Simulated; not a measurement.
GaNi3N (anti-perovskite, Pm-3m) at seven volumes, the unnamed program at the PBEsol level (PAW), scaled uniformly. One row is withheld.

```json
[
 {"V (Å³/atom)": "9.447", "P (GPa)": "25.93"},
 {"V (Å³/atom)": "9.759", "P (GPa)": "?"},
 {"V (Å³/atom)": "10.070", "P (GPa)": "7.20"},
 {"V (Å³/atom)": "10.382", "P (GPa)": "-0.02"},
 {"V (Å³/atom)": "10.693", "P (GPa)": "-6.11"},
 {"V (Å³/atom)": "11.005", "P (GPa)": "-11.24"},
 {"V (Å³/atom)": "11.316", "P (GPa)": "-15.55"}
]
```

Q: Fit the shown pressures and predict the withheld one.

A: Third-order Birch–Murnaghan: P = (3/2)B₀(x^(7/2) − x^(5/2))[1 + (3/4)(B′ − 4)(x − 1)] with x = (V₀/V)^(2/3). Least squares on the six rows gives V₀ = 10.381 Å³/atom, B₀ = 220.5 GPa, B′ = 4.68. At V = 9.759, x = 1.0421 and P = 15.75 GPa. The run itself gave 15.76 GPa.

A made-up cell: these elements were put on the sites of a structure type; neither database checked (COD, Materials Project) lists it. Its standing as an ambient phase is unchecked. The PBEsol relaxation kept the symmetry of its start; phonons show weakly imaginary modes. The workflow began spin-polarised and lost its moments.

Potentials: the earlier of the program's two PAW sets. The files were generated under PBE; for other functionals the program regenerates the frozen cores, and for LDA and PBEsol the local potential too.
